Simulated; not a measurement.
The cell whose phonons are given is a generated cell of Pt: the first start was made by placing the elements on the sites of a structure type, and the end was not matched to a known phase here, so it may be hypothetical. Known forms of Pt include space group No. 225.

Phonons of a relaxed structure of Pt by density-functional perturbation theory (low response-accuracy setting, no LO–TO term) at Γ and zone-boundary points with q components 0 or ½ of the primitive reciprocal vectors. Level of theory: PBE (plane waves to 420 eV, PAW, scalar-relativistic). Γ-centred k-mesh 8×8×8, Fermi–Dirac smearing 0.05 eV. The values are rounded to 5 cm⁻¹; in metals and narrow-gap cells they move by 10 % and more with mesh and smearing.

```xyz
8
Lattice="5.0633 0.0000 0.0000 0.0000 5.0633 0.0000 0.0000 0.0000 5.0633" Properties=species:S:1:pos:R:3 pbc="T T T"
Pt     1.2658     0.0000     2.5317
Pt     3.7975     0.0000     2.5317
Pt     0.0000     2.5317     1.2658
Pt     0.0000     2.5317     3.7975
Pt     2.5317     1.2658     0.0000
Pt     2.5317     3.7975     0.0000
Pt     0.0000     0.0000     0.0000
Pt     2.5317     2.5317     2.5317
```

Space group Pm-3n (No. 223).

```
q                                                                                         wavenumbers (cm⁻¹; i marks imaginary)
-----------  ------------------------------------------------------------------------------------------------------------------
Γ                                               80i (×3), 75i (×3), 0 (×3), 20 (×3), 55 (×3), 125 (×3), 140 (×3), 230, 235 (×2)
X (½, 0, 0)  70i (×2), 65i (×2), 35i (×2), 30 (×2), 45 (×2), 50 (×2), 80 (×2), 110 (×2), 125 (×2), 135 (×2), 165 (×2), 235 (×2)
M (½, ½, 0)                      65i (×2), 10i, 10 (×2), 40 (×5), 70, 80 (×2), 100, 105, 110, 125, 130 (×2), 165 (×3), 170, 235
R (½, ½, ½)                                                                       25 (×4), 45 (×6), 75 (×2), 115 (×6), 170 (×6)
```

Task: What do these wavenumbers say about the structure?

Result: It is dynamically unstable: imaginary modes at Γ (80i cm⁻¹), X (½, 0, 0) (70i cm⁻¹), M (½, ½, 0) (65i cm⁻¹).

No spin polarisation in the result.
